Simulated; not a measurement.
Screening candidate structures of Cd4O3

All numbers below come from an electronic-structure code, DFT PBE, scalar-relativistic, plane waves, PAW. The screen uses 420 eV, coarse Γ-centred meshes (up to 0.6 Å⁻¹ on the start cell), Gaussian smearing of 0.2 eV, tolerances of 0.08 eV/Å and 0.8 GPa and 16 steps at most, with the symmetry of each start kept. No spin polarisation. Energies are free energies per atom, good to about 0.1 eV/atom between metallic cells, end volumes are rough, and groups of ends are read at 0.1 Å.

The candidates are structure types from databases with the species swapped, cells proposed by chemical analogy and random cells on Wyckoff sites, with guessed sizes.

```
 #                     made from                    sites  V start (Å³/atom)
 1             W3N4 cell (Pm-3m)          Cd 1b, 3d; O 3c               14.2
 2    proposed by analogy (R-3m)      Cd 6c, 6c; O 6c, 3a               16.3
 3           Hf4N3 cell (I4/mmm)      Cd 4e, 4c; O 4d, 2b               14.8
 4           Nb4N3 cell (I4/mmm)      Cd 4c, 4e; O 4d, 2a               15.7
 5          Zr4Al3 cell (P6/mmm)          Cd 2e, 2d; O 3f               21.2
 6         random sites (I4/mmm)          Cd 8f; O 4d, 2a               19.2
 7         random sites (P6/mmm)              Cd 4h; O 3g               16.8
 8            Nb3S4 cell (P-3m1)      Cd 2d, 2d; O 2c, 1b               15.3
 9          random sites (P-6m2)          Cd 2h, 2g; O 3k               18.8
10         random sites (P6/mmm)          Cd 4h; O 2c, 1a               19.3
11          random sites (F-43m)     Cd 16e; O 4d, 4c, 4b               21.2
12          random sites (I-43m)              Cd 8c; O 6b               20.4
13           random sites (P4mm)      Cd 2c, 2c; O 1b, 2c               20.9
14          random sites (P-62m)              Cd 4h; O 3f               17.4
15          random sites (F-43m)     Cd 16e; O 4b, 4d, 4a               19.4
16         random sites (P4/mmm)          Cd 4l; O 1d, 2f               19.6
17          random sites (Pm-3m)          Cd 3c, 1a; O 3d               19.2
18           random sites (Immm)          Cd 8l; O 4h, 2d               19.6
19         random sites (P6/mmm)      Cd 2e, 1a, 1b; O 3g               17.4
20  proposed by analogy (P4/mmm)  Cd 2h, 1a, 1b; O 2g, 1c               16.2
21    proposed by analogy (R-3m)      Cd 6c, 6c; O 6c, 3a               16.2
22   proposed by analogy (I-43d)            Cd 16c; O 12a               16.8
23         random sites (I4/mmm)          Cd 8j; O 4c, 2a               17.0
24         random sites (P4/mmm)          Cd 4i; O 2g, 1a               19.1
25          random sites (P-6m2)  Cd 3k, 1a; O 1b, 1e, 1f               19.3
26   proposed by analogy (Pm-3m)          Cd 1a, 3c; O 3d               16.3
27         random sites (P6/mmm)              Cd 4h; O 3f               21.8
28           Si3As4 cell (P-43m)              Cd 4e; O 3d               18.9
29          random sites (F-43m)     Cd 16e; O 4c, 4b, 4a               17.0
```

Task: Rank the ends, and say which starts fall together.

Result: The lowest end has space group P-43m (No. 215) and 17.3 Å³/atom; only candidate 28 reaches it. The lowest start before relaxing, candidate 28, is that one. 3 other ends lie within 0.1 eV/atom of it, so the top isn't resolved yet.

```tsv
#	E start (eV/atom)	E end (eV/atom)	end group	V end (Å³/atom)	finished	same end as
28	0.04	0.00	P-43m	17.3	yes	-
21	0.04	0.01	R-3m	15.1	yes	-
20	0.06	0.05	P4/mmm	15.7	yes	-
8	0.17	0.06	P-3m1	14.9	yes	-
17	0.29	0.11	Pm-3m	15.7	yes	-
3	0.15	0.12	I4/mmm	15.3	yes	-
4	0.12	0.12	I4/mmm	15.4	yes	3
1	0.16	0.12	Pm-3m	15.5	yes	17
26	0.13	0.12	Pm-3m	15.6	yes	17
2	0.20	0.13	R-3m	17.4	yes	-
22	0.45	0.15	I-43d	20.1	yes	-
12	0.79	0.36	I-43m	14.5	yes	-
6	0.85	0.43	I4/mmm	17.3	yes	-
14	1.72	0.47	P-62m	23.1	yes	-
7	2.33	0.47	P6/mmm	24.6	yes	-
27	1.61	0.47	P6/mmm	24.3	yes	7
18	1.45	0.54	Immm	19.7	yes	-
24	1.12	0.60	P4/mmm	20.0	stopped early	-
13	1.82	0.72	P4mm	19.6	yes	-
23	4.25	0.90	I4/mmm	17.2	stopped early	-
9	1.62	0.94	P-6m2	19.1	yes	-
25	4.33	0.95	P-6m2	32.4	yes	-
5	1.53	1.21	P6/mmm	15.4	yes	-
10	6.70	1.23	P6/mmm	25.8	yes	-
15	3.17	1.28	F-43m	22.4	yes	-
11	1.33	1.28	F-43m	22.4	yes	15
29	1.79	1.28	F-43m	22.3	yes	15
16	5.27	1.38	P4/mmm	29.6	yes	-
19	3.66	1.46	P6/mmm	29.2	yes	-
```

Energies count from the lowest end; groups are read at 0.1 Å. Cells stopped early, at the step cap or the time limit, are upper bounds. Ends are matched loosely, so a merged end can be a slightly distorted copy, and ends listed apart can be strained forms of one structure.

The runs shown took about 25 CPU minutes on Arm Neoverse V2, a shared host. Some structure types and database cells were kept out of the candidates from the start, so a known form may be missing.
